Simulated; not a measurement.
MgSe (rock salt, Fm-3m) at seven volumes, the unnamed program at the PBE level (PAW), scaled uniformly. One row is withheld.

```csv
V (Å³/atom),P (GPa)
19.010,?
19.637,4.26
20.264,1.97
20.890,0.00
21.517,-1.69
22.144,-3.13
22.770,-4.37
```

Question: Fit the shown pressures and predict the withheld one.

Answer: P = (3/2)B₀(x^(7/2) − x^(5/2))[1 + (3/4)(B′ − 4)(x − 1)] with x = (V₀/V)^(2/3). Least squares on the six rows gives V₀ = 20.890 Å³/atom, B₀ = 60.6 GPa, B′ = 4.14. At V = 19.010, x = 1.0649 and P = 6.95 GPa. The run itself gave 6.95 GPa.

The PBE relaxation kept the symmetry of its start. The volume moved by -28 % from the start of the relaxation.

Potentials: the later of the program's two PAW sets.
